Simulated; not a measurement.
Total density of states per atom from PBE (plane waves, PAW), in 0.25 eV bins, energy from the Fermi level:

(E (eV), states/eV/atom): (-7.90, 0.04); (-7.65, 0.14); (-7.40, 0.31); (-7.15, 0.51); (-6.90, 0.81); (-6.65, 1.45); (-6.40, 0.97); (-6.15, 0.62); (-5.90, 1.35); (-5.65, 1.83); (-5.40, 2.04); (-5.15, 0.85); (-4.90, 0.28); (-4.65, 0.34); (-4.40, 0.47); (-4.15, 0.28); (-3.90, 0.36); (-3.65, 0.54); (-3.40, 0.51); (-3.15, 0.28); (-2.90, 0.72); (-2.65, 0.25); (-2.40, 0.12); (-2.15, 0.08); (-1.90, 0.14); (-1.65, 0.38); (-1.40, 0.46); (-1.15, 0.68); (-0.90, 0.80); (-0.65, 0.58); (-0.40, 0.78); (-0.15, 0.23); (0.10, 0.54); (0.35, 1.19); (0.60, 0.68); (0.85, 0.57); (1.10, 0.55); (1.35, 0.66); (1.60, 1.15); (1.85, 0.95); (2.10, 0.86); (2.35, 0.36); (2.60, 0.27); (2.85, 0.51); (3.10, 0.64); (3.35, 0.27); (3.60, 0.34); (3.85, 0.29); (4.10, 0.37); (4.35, 0.29); (4.60, 0.35); (4.85, 0.20)

Q: Which of these materials gives this?
(A) W2CO2, M2XT2 MXene (hcp sites)-type layer
(B) Cr2CF2, M2XT2 MXene (hcp sites)-type layer
(C) W2CCl2, M2XT2 MXene (hcp sites)-type layer
(D) W2CF2, M2XT2 MXene (hcp sites)-type layer

A: B, Cr2CF2, M2XT2 MXene (hcp sites)-type layer

Space group P-3m1 (M2XT2 MXene (hcp sites)-type). The layer was typed in or built on a layer type; whether it exists free-standing was not checked. The PBE relaxation kept the symmetry of its start; whether a distortion lowers the energy is not shown. Magnetic state: ferromagnetic, chosen from 4 collinear starts compared on coarse meshes (ties went to the first, and starts can fall back to one state), not a proven ground state. No Hubbard U is applied. The compound may be a true metal, but semilocal functionals without U, or a wrong spin order, can also close a gap.

Potentials: the later of the program's two PAW sets.
